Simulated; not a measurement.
Ta₂CF₂:
```xyz
5
Lattice="3.2070 0.0000 0.0000 -1.6035 2.7773 0.0000 0.0000 0.0000 36.0000" Properties=species:S:1:pos:R:3 pbc="T T F"
F      0.0000     1.8516    15.5114
Ta     1.6035     0.9258    16.9121
C      0.0000     0.0000    18.0000
Ta     0.0000     1.8516    19.0879
F      1.6035     0.9258    20.4886
```
The layer is periodic in x and y and isolated along z.

Relaxed with PBE.

Task: Decompose the optical modes at Γ and say which are infrared and Raman allowed.

Result: Point group -3m: 2A1g + 2A2u + 2Eg + 2Eu. Infrared: A2u, Eu. Raman: A1g, Eg.

Task: Assign frequencies (DFPT, PBE (plane waves, PAW)).

Result: Eg 148, Eu 171, Eg 188, A1g 196, A2u 382, A1g 408, A2u 563, Eu 761 cm⁻¹.

Space group P-3m1 (M2XT2 MXene (fcc sites)-type). The layer was typed in or built on a layer type; whether it exists free-standing was not checked. The cell was relaxed with PBE under the symmetry of its start; whether a distortion lowers the energy is not shown. The run is not spin-polarised. As this level gives no gap, phonon frequencies hold no LO–TO term and depend on the k-mesh and smearing (Fermi–Dirac, 0.1 eV here). Spin–orbit coupling is left out wherever it is not named.

Potentials: the later of the program's two PAW sets.
